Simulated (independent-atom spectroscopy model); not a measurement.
## X-ray reflectivity of Ta / IrO₂ / Al₂O₃

Model calculation of the specular X-ray reflectivity by Parratt recursion with Névot-Croce roughness and Henke factors; no beam divergence or background; θ is the grazing angle of incidence, not 2θ. Photon energy 10000 eV; layers from the top.

```
layer  density (g/cm³)  thickness (nm)  roughness of its top (nm)
   Ta            16.27            17.4                       0.76
 IrO₂            11.55            3.21                       0.46
Al₂O₃             3.95       substrate                       0.61
```

```
θ (°)  log₁₀ R
 0.09    -0.04
 0.13    -0.05
 0.17    -0.07
 0.21    -0.10
 0.25    -0.12
 0.29    -0.16
 0.33    -0.23
 0.37    -0.36
 0.41    -0.70
 0.45    -1.04
 0.49    -1.30
 0.53    -1.63
 0.57    -1.75
 0.61    -2.02
 0.65    -2.21
 0.69    -2.20
 0.73    -2.46
 0.77    -2.96
 0.81    -2.74
 0.85    -2.64
 0.89    -3.00
 0.93    -3.93
 0.97    -3.30
 1.01    -3.08
 1.05    -3.36
 1.09    -4.49
 1.13    -4.03
 1.17    -3.60
 1.21    -3.74
 1.25    -4.47
 1.29    -5.16
 1.33    -4.30
 1.37    -4.28
 1.41    -4.72
 1.45    -5.74
 1.49    -5.23
 1.53    -5.08
 1.57    -5.34
 1.61    -5.61
 1.65    -5.64
 1.69    -5.95
 1.73    -6.84
 1.77    -5.97
 1.81    -5.68
 1.85    -5.85
 1.89    -6.50
 1.93    -6.44
 1.97    -5.99
 2.01    -5.96
 2.05    -6.23
 2.09    -6.60
 2.13    -6.47
 2.17    -6.35
 2.21    -6.46
 2.25    -6.77
 2.29    -7.00
 2.33    -6.96
 2.37    -6.98
 2.41    -7.17
 2.45    -7.50
```

The reflectivity stays below one half from 0.37° on. Away from its ends the grid shows 9 minima deeper than 0.02 in log₁₀ R, and log₁₀ R is -7.5 at 2.45°.
